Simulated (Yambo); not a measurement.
Yambo run on SrAlGeH (space group P3m1, No. 156). The wavefunctions are norm-conserving PBE (stringent potentials; Quantum ESPRESSO, 124 Ry, scalar-relativistic) ones on a 3×3×2 mesh (18 occupied bands); a = 4.232 Å, b = 4.232 Å, c = 4.824 Å, α = 90.00°, β = 90.00°, γ = 120.00°.

Yambo input:

```
rim_cut
HF_and_locXC
RandQpts= 1000000
RandGvec= 1 Ry
EXXRLvcs= 124 Ry
VXCRLvcs= 496 Ry
% QPkrange
 1 | 1 | 18 | 19 |
 2 | 2 | 18 | 19 |
 3 | 3 | 18 | 19 |
 6 | 6 | 18 | 19 |
%
```

k points by index: 1 = Γ, 2 = A, 3 = (0, 0.333, 0), 6 = H.

Table of the .hf output:

```
#    K-point    Band    Eo [eV]    Ehf [eV]    Vxc [eV]    Vnlxc [eV]
#
    1    18    -0.733616    -2.255433    -11.23145    -12.75327
    1    19    1.300500    5.356637    -10.30842    -6.252283
    2    18    0.000000    -1.325137    -11.22140    -12.54653
    2    19    1.554325    5.830615    -11.35114    -7.074851
    3    18    -0.942426    -2.239508    -10.33964    -11.63672
    3    19    1.023310    4.795092    -9.614247    -5.842466
    6    18    -1.281990    -3.026138    -10.29124    -12.03539
    6    19    2.329961    6.609297    -9.156626    -4.877290
```
Exchange alone, without screening.

Spin-orbit coupling is not included.

Geometry relaxed with PBEsol.

The structure is a Materials Project entry; no match was found in the copy of COD used, and its stability was not checked.
